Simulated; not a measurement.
# Energy over volume and axial ratio for Mg2Sn (antifluorite type, space group Fm-3m)

Mg$_{2}$Sn (antifluorite type, space group Fm-3m)

```yaml
crystal:
  lattice:
    - [0.00000, 3.38086, 3.38086]
    - [3.38086, 0.00000, 3.38086]
    - [3.38086, 3.38086, 0.00000]
  atoms:
    - { symbol: Sn, position: [0.00000, 0.00000, 0.00000] }
    - { symbol: Mg, position: [0.25000, 0.25000, 0.25000] }
    - { symbol: Mg, position: [0.75000, 0.75000, 0.75000] }
```

Two coordinates are scanned: the volume, and the ratio of the stretch along z (the conventional c axis) to the stretch across it. Atoms keep their fractional coordinates.

Method: r2SCAN (plane waves to 500 eV, PAW, scalar-relativistic). k mesh 12×12×12 (Γ-centred), Fermi-Dirac smearing 0.05 eV. The energy includes the smearing's −TS. Stress and pressure are positive under compression. As the smearing reaches across the gap at some points, the response to shear is sensitive to the k mesh, so small differences along c/a are uncertain. Mg2Sn was relaxed with its symmetry unable to fall. The zero of ΔE is the relaxed starting cell.

ΔE (eV/atom), with V/V₀ across and (c/a)/(c/a)₀ down:

```tsv
(c/a)/(c/a)₀ \ V/V₀	0.960	0.973	0.987	1.000	1.013	1.027	1.040
0.880	0.057	0.053	0.051	0.050	0.050	0.051	0.054
0.920	0.029	0.025	0.023	0.022	0.022	0.024	0.027
0.960	0.012	0.008	0.006	0.005	0.006	0.008	0.011
1.000	0.006	0.003	0.001	0.000	0.001	0.003	0.006
1.040	0.012	0.008	0.006	0.005	0.006	0.008	0.011
1.080	0.027	0.023	0.021	0.020	0.021	0.022	0.025
1.120	0.051	0.047	0.045	0.044	0.044	0.046	0.049
```

σzz (GPa), with V/V₀ across and (c/a)/(c/a)₀ down:

| (c/a)/(c/a)₀ \ V/V₀ | 0.960 | 0.973 | 0.987 | 1.000 | 1.013 | 1.027 | 1.040 |
|---|---|---|---|---|---|---|---|
| 0.880 | 7.1 | 6.3 | 5.5 | 4.8 | 4.1 | 3.5 | 2.9 |
| 0.920 | 5.5 | 4.7 | 3.9 | 3.2 | 2.6 | 2.0 | 1.4 |
| 0.960 | 3.8 | 3.0 | 2.3 | 1.6 | 1.0 | 0.4 | -0.1 |
| 1.000 | 2.0 | 1.3 | 0.6 | 0.0 | -0.6 | -1.1 | -1.7 |
| 1.040 | 0.3 | -0.4 | -1.0 | -1.7 | -2.2 | -2.7 | -3.2 |
| 1.080 | -1.4 | -2.1 | -2.7 | -3.2 | -3.8 | -4.2 | -4.7 |
| 1.120 | -3.0 | -3.6 | -4.2 | -4.7 | -5.2 | -5.7 | -6.1 |

Summary:

Shear modulus C′ = (C11 − C12)/2 (fit, atoms clamped): 31 GPa
Lowest place on the grid: V/V₀ = 1.000, (c/a)/(c/a)₀ = 1.000 (0 meV/atom)
Highest place on the grid: V/V₀ = 0.960, (c/a)/(c/a)₀ = 0.880 (57 meV/atom)

(Under strain, the slope of the energy per volume gives the stress and its curvature an elastic modulus.)
